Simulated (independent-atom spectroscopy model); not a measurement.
Model calculation of the refractive index n = 1 − δ + i β from Henke atomic scattering factors, independent atoms; the tables cover 30 eV to 30 keV.

The intended calculation: CaZnSiH₂O₅, density 3.231 g/cm³, photon energy 22162.9 eV.

**Question.** This was typed. What does the program do?

```yaml
formula: CaZnSiH2O5
density: 0.3231   # g/cm3
photon_energy: 22162.9   # eV
```

**Answer.** It runs and returns δ = 1.350e-07, β = 1.535e-09. The density was typed ten times too small, and δ and β scale with it. The sound input gives δ = 1.350e-06 and β = 1.535e-08.
